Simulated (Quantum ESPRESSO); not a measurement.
**How field gradients follow strain in K2NaGaF6 (Fm-3m)**

```
GaK2NaF6
1.0
    0.00000     4.20228     4.20228
    4.20228     0.00000     4.20228
    4.20228     4.20228     0.00000
K Na Ga F
2 1 1 6
Direct
  0.75000   0.75000   0.75000
  0.25000   0.25000   0.25000
  0.50000   0.50000   0.50000
  0.00000   0.00000   0.00000
  0.77074   0.22926   0.22926
  0.22926   0.77074   0.77074
  0.22926   0.77074   0.22926
  0.77074   0.22926   0.77074
  0.22926   0.22926   0.77074
  0.77074   0.77074   0.22926
```
Geometry: a computed entry of the Materials Project; it was not checked against measured cells. It is K2NaGaF6 in Fm-3m; whether this form has been observed was not checked. Stability against distortions was not tested.

Isotropic strain: all lattice vectors are scaled together, so the volume changes by about three times as much; fractional positions kept.

Method: field gradients by PBE PAW (JTH datasets; density from pw.x of a modified build of Quantum ESPRESSO, gradients reconstructed from it by a script), 30 Ha, k-mesh 5×5×5 through Γ. Values are those of the named site's first atom. Cores are frozen. Against all-electron runs on small test molecules, this scheme's |Vzz| missed by +10 % on K, −8 % on Ga, −6 to +4 % (−29 % in KF) on F. Na had no test against all-electron runs.

```json
[
 {"lattice scale factor": "0.98", "Vzz F (a.u.)": "0.854"},
 {"lattice scale factor": "1", "Vzz F (a.u.)": "0.918"},
 {"lattice scale factor": "1.02", "Vzz F (a.u.)": "0.978"}
]
```
